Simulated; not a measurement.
**NbNiB₂: Electric field gradients**

The cell is a computed structure from the Materials Project (it need not be an observed phase).

Space group Pnma (No. 62); a = 6.0493, b = 3.1289, c = 8.2103 Å.

```
site  Wyckoff  site symmetry       x       y       z
  Nb       4c            .m.  0.1322  0.2500  0.8673
  Ni       4c            .m.  0.9990  0.2500  0.3849
  B9       4c            .m.  0.2412  0.2500  0.5769
 B13       4c            .m.  0.1709  0.2500  0.1670
```

One atom of each set is listed.

Method: Kohn–Sham DFT, PBE, plane waves and PAW, scalar-relativistic, collinear spin, 420 eV cutoff, Γ-centred 6×11×4 k-points, Fermi–Dirac smearing 0.05 eV. Start moments as typed (μB): 1.5 on each Ni, none on the rest.

Conventions: |V_zz| ≥ |V_yy| ≥ |V_xx|, η = (V_xx − V_yy)/V_zz, C_Q = eQV_zz/h.

Nb-93: I = 9/2, Q = -320.0 mb; ⁶¹Ni: I = 3/2, Q = 162.0 mb; 11B: I = 3/2, Q = 40.59 mb. Quadrupole moments are those of Pyykkö's year-2017 table.

```
site  atoms                                                                        first shell  V_xx, V_yy, V_zz (10²¹ V/m²)     η  C_Q (MHz)
  Nb      4  9 B at 2.41–2.56 Å, 5 Ni at 2.71–3.01 Å, 4 Nb at 3.12–3.13 Å; also 2 Nb at 3.59 Å             0.96, 2.43, -3.39  0.44       26.2
  Ni      4                                                                 5 B at 2.03–2.16 Å             0.11, 2.53, -2.64  0.92      -10.3
  B9      4       2 B at 1.81 Å, 3 Ni at 2.15–2.16 Å, 1 Nb at 2.41 Å; also 3 Nb at 2.45–2.47 Å            -0.11, -0.12, 0.23  0.06      0.221
 B13      4                       2 B at 1.81 Å, 2 Ni at 2.03–2.07 Å; also 5 Nb at 2.43–2.56 Å            -0.11, -0.20, 0.31  0.29      0.303
```

With no gap above 0.1 eV, as in a metal, the gradients can converge slowly in k. Without spin–orbit coupling (the program notes it for Nb) the gradients can shift by some per cent, and by up to a factor of two, as the program warns. With these PAW files V_zz is typically within 2 to 3 % of all-electron values, but misses above 10 % occur on Ni. The start moments die out, and the run ends without spin.

The run took 5.8 min of wall time (5.8 min of CPU time) and 1.5 GiB at its peak, on 1 thread of Arm Neoverse V1 (aarch64; 28 cores open to the job, memory cap 3.0 GiB, no GPU), a shared host with a load of 0.9 a core.
